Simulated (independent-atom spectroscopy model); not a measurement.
Simulated ion backscattering from a thin film (Rutherford cross sections with L'Ecuyer screening, mean atomic weights, no energy loss or resonances); ideal resolution, and atoms about as light as the ion give no peak. Conditions: 2.3 MeV ⁴He ions, scattering angle 170°.

Problem. Which composition gives this spectrum?

```
energy (keV)  relative intensity
         491                0.71
        1754                14.7
        2107               100.0
```

In this model the signal per atom, relative to the largest, is 0.00356 for the peak at 491, 0.147 for the peak at 1754, 1.00 for the peak at 2107.

A. TaNiB
B. TaNiB₂
C. Ta₃Ni₂₀B₆
D. Ta₂Ni₂₁B₆

Solution. B. Assignments: 491 B, 1754 Ni, 2107 Ta. Intensity over signal per atom gives B 0.71/0.00356 ≈ 200, Ni 14.7/0.147 ≈ 100, Ta 100.0/1.00 ≈ 100, in the ratio 2 : 1 : 1.
